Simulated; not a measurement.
In2Se3 in space group P3m1 (No. 156; Pearson symbol hP5), the unnamed program at the LDA level (PAW), all energies at zero smearing, with the estimated change up to a 700 eV cutoff added, with one set of potentials and settings (totals compare only within such a set). Cell of 5 atoms (2 In, 3 Se): -27066.070 eV.

| element | reference phase | E (eV/atom) |
|---|---|---|
| In | I4/mmm, 1 atoms in the cell | -5457.2167 |
| Se | P3_121, 3 atoms in the cell | -5383.2666 |

Formation energy per atom, worked out: (-27066.070 − 2×(-5457.2167) − 3×(-5383.2666))/5 = -0.367 eV/atom (-35 kJ per mol of atoms), at 0 K, without zero-point energy or fitted corrections.

The start of the workflow was typed in or built on a structure type; neither database checked (COD, Materials Project) lists it. COD files the formula under space group No. 160, 166, 169, 170. Whether it is the stable phase at ambient conditions was not checked. The LDA relaxation kept the symmetry of its start; whether a distortion lowers the energy is not shown. The volume moved by -18 % from the start of the relaxation. A crystal of weakly bound layers computed without a dispersion correction: the cell and the soft elastic constants depend strongly on that. The references are the lowest solids computed at this level, not always the standard phases.

Potentials: the earlier of the program's two PAW sets. The files were generated under PBE; for other functionals the program regenerates the frozen cores, and for LDA and PBEsol the local potential too.
